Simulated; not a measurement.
A: ZrO2 (fluorite), a = 5.0893 Å, b = 5.0893 Å, c = 5.0893 Å, α = 90.00°, β = 90.00°, γ = 90.00°
B: W (bcc, W type), a = b = c = 3.169 Å, α = β = γ = 90.00°
C: hypothetical BeTe (rock salt), a = 5.370 Å, b = 5.370 Å, c = 5.370 Å, α = 90.00°, β = 90.00°, γ = 90.00°

Scan: energy against volume (even scaling of the relaxed cell, symmetry kept). All come from one method, each on a k mesh of its own. All were relaxed with their symmetry unable to fall. BeTe was placed on the rocksalt prototype; in this space group it isn't among the measured cells at hand, so it is a hypothetical phase, unless it forms under other conditions; the measured ambient cells at hand have space group No. 216. Spin-orbit coupling is left out. This is a high-temperature form of ZrO2. W is run without spin polarisation. ZrO2 is run without spin polarisation.

Task: Order them by bulk modulus (fitted) (lowest first) at the level r2SCAN (plane waves to 500 eV, PAW, scalar-relativistic).

Result: C (67.8 GPa), A (257 GPa), B (319 GPa)

(Under strain, the slope of the energy per volume gives the stress and its curvature an elastic modulus.)
